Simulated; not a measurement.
A starting guess for ZnS:

```
CELL_PARAMETERS angstrom
      3.69932     0.00000     0.00000
     -1.84966     3.20371     0.00000
      0.00000     0.00000     5.15595
ATOMIC_POSITIONS crystal
  Zn 0.00000 0.00000 0.00000
  Zn 0.00000 0.00000 0.50000
  S  0.33333 0.66667 0.25000
  S  0.66667 0.33333 0.75000
```

What pressure does plane-wave PAW PBE find here?

11.3 GPa.

Cell and atoms are relaxed under the start's symmetry. What changes?

The volume grows by 10.1 % and the energy changes by -137 meV/atom; space group P6_3/mmc. Structure at the end of this first relaxation, on a coarse k-mesh:
```
CELL_PARAMETERS angstrom
      3.62492     0.00000     0.00000
     -1.81246     3.13927     0.00000
      0.00000     0.00000     5.91248
ATOMIC_POSITIONS crystal
  Zn 0.00000 0.00000 0.00000
  Zn 0.00000 0.00000 0.50000
  S  0.33333 0.66667 0.25000
  S  0.66667 0.33333 0.75000
```

The start of the workflow was typed in or built on a structure type; neither database checked (COD, Materials Project) lists it. It is not the phase usual at ambient conditions (space group No. 186, 216). The cell was relaxed with PBE under the symmetry of its start; its stability against distortions is not shown here.

Potentials: the earlier of the program's two PAW sets.
